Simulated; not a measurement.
## Data sheet: CoSi (DFT)

CoSi:
```yaml
crystal:
  lattice:
    - [-1.67821, 1.67821, 3.84780]
    - [1.67821, -1.67821, 3.84780]
    - [1.67821, 1.67821, -3.84780]
  atoms:
    - { symbol: Co, position: [0.50000, 0.50000, 0.00000] }
    - { symbol: Co, position: [0.25000, 0.75000, 0.50000] }
    - { symbol: Si, position: [0.00000, 0.00000, 0.00000] }
    - { symbol: Si, position: [0.75000, 0.25000, 0.50000] }
```

Space group I4_1/amd (No. 141); conventional cell a = 3.3564 Å, b = 3.3564 Å, c = 7.6956 Å, α = 90.00°, β = 90.00°, γ = 90.00°.

Method: the unnamed program at the PBE level (PAW). Geometry: relaxed at this level of theory. Other levels are named where they apply.

### Cell and energy

```yaml
volume_per_atom: 10.84 Å³
density: 6.67 g/cm³
Formation energy from the elements (no fitted shifts): -0.38 eV/atom
```

### Electronic structure

```yaml
electronic_character: metallic (no gap)
Density of states at the Fermi level: 0.48 states/eV per atom (mean over ±0.08 eV)
```

### Magnetism

```yaml
magnetic_order: non-magnetic (starting moments vanished)
```

### Mechanics

```yaml
Bulk modulus (Birch–Murnaghan fit): 215 GPa
Pressure derivative B′: 4.7
```

The cell is a constructed one: a structure type filled with these elements; neither database checked (COD, Materials Project) lists it. COD files the formula under space group No. 198, so this cell is another polymorph or a model. Whether it is the stable phase at ambient conditions was not checked. Symmetry was held in the PBE relaxation; its stability against distortions is not shown here. The workflow began spin-polarised and lost its moments. The references are the lowest solids computed at this level, not always the standard phases.

Potentials: the later of the program's two PAW sets.
